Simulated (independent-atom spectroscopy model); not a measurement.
# Electron backscattering and penetration of Pr₃HfSb₅

Material: Pr₃HfSb₅, density 7.934 g/cm³ (from a DFT-relaxed cell). Monte Carlo simulation with 6000 electron tracks, free-atom Dirac elastic cross sections and the Joy-Luo stopping power; no straggling, secondaries or channelling.

Beam tilt 0° from the normal.

```
beam (keV)  backscatter coefficient  mean exit energy / beam energy  depth holding 99 % of tracks (nm)  median deposition depth (nm)  radius holding 90 % of exits (nm)
        10                     0.42                            0.75                                410                           120                                210
        15                     0.42                            0.75                                770                           220                                400
        20                     0.43                            0.76                               1200                           360                                620
```

Run: 1.4 s of CPU time on 1 thread of Intel(R) Xeon(R) Processor @ 2.60GHz (shared host), peak memory 0.87 GiB.
